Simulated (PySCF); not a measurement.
**Cl3Zr+ (SMILES [Cl][Zr+]([Cl])[Cl]): values from several kinds of calculation**

| quantity | value | level | conditions |
|---|---|---|---|
| highest occupied level | -17.65 eV | HF/def2-TZVPD, PySCF | [1] |
| highest occupied level | -13.23 eV | PBE/def2-TZVPD, PySCF | [1] |
| mean static polarisability | 67.3 bohr³ | HF/def2-TZVPD, PySCF | [1] |
| mean static polarisability | 76.8 bohr³ | PBE/def2-TZVPD, PySCF | [1] |
| orbital gap | 11.41 eV | HF/def2-TZVPD, PySCF | [1] |
| orbital gap | 3.41 eV | PBE/def2-TZVPD, PySCF | [1] |

[1] gas phase, geometry B3LYP-D3(BJ)/def2-SVP.

Each value carries the errors of the level beside it; levels differ from row to row.
